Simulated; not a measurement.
hypothetical Ta₂N (anti-CdI2 type)

```xyz
3
Lattice="3.0749 0.0000 0.0000 -1.5375 2.6630 0.0000 0.0000 0.0000 4.8509" Properties=species:S:1:pos:R:3 pbc="T T T"
N      0.0000     0.0000     0.0000
Ta     0.0000     1.7753     1.2426
Ta     1.5375     0.8877     3.6083
```

Equation-of-state scan: isotropic scaling of the cell above, V₀ being its volume. The atoms relax within the cell's symmetry.

These are PBE-D3(BJ) (plane waves to 420 eV, PAW, scalar-relativistic) values and carry that method's errors. k mesh 17×17×10 (Γ-centred), Fermi-Dirac smearing 0.05 eV. Energies are smeared free energies. Spin-orbit coupling is left out, though Ta is heavy. Ta2N is run without spin polarisation. Ta2N was placed on the CdI2 prototype; in this space group it isn't among the measured cells at hand, so it is a hypothetical phase, unless it forms under other conditions. Ta2N was relaxed with its symmetry unable to fall. ΔE is measured from the relaxed starting cell.

**Question.** Predict the ΔE (meV/atom) at V/V₀ = 0.920, 0.940, 0.960, 0.980, 1.040, 1.060, 1.080, 1.100.

**Answer.** 
```tsv
V/V₀	ΔE (meV/atom)
0.920	89
0.940	48
0.960	21
0.980	5
1.040	18
1.060	39
1.080	66
1.100	100
```

(A scan under strain: stresses follow from slopes of the energy per volume, elastic moduli from its curvatures.)
